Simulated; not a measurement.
hypothetical NiO (CsCl type)

```xyz
2
Lattice="2.6123 0.0000 0.0000 0.0000 2.6123 0.0000 0.0000 0.0000 2.6123" Properties=species:S:1:pos:R:3 pbc="T T T"
Ni     0.0000     0.0000     0.0000
O      1.3061     1.3061     1.3061
```

Equation-of-state scan: isotropic scaling of the cell above, V₀ being its volume. Symmetry pins the atoms to their sites.

Method: PBE (plane waves to 420 eV, PAW, scalar-relativistic). k mesh 18×18×18 (Γ-centred), Fermi-Dirac smearing 0.05 eV. Energies are smeared free energies. The magnetic moment jumps within the scan, so the points may not all belong to one state, and nothing is fitted. NiO is run spin-polarised and with no Hubbard U. NiO was placed on the CsCl prototype; in this space group it isn't among the measured cells at hand, so it is a hypothetical phase, unless it forms under other conditions. NiO was relaxed with its symmetry unable to fall. Relaxed NiO ends ferromagnetic. Other magnetic orders were not checked, so this need not be the ground state. ΔE is measured from the relaxed starting cell.

Give the computed ΔE (meV/atom) at V/V₀ = 0.840, 0.936, 0.968, 1.128, 1.160.


| V/V₀ | ΔE (meV/atom) |
|---|---|
| 0.840 | 155 |
| 0.936 | 23 |
| 0.968 | 6 |
| 1.128 | 69 |
| 1.160 | 102 |

(Under strain, the slope of the energy per volume gives the stress and its curvature an elastic modulus.)
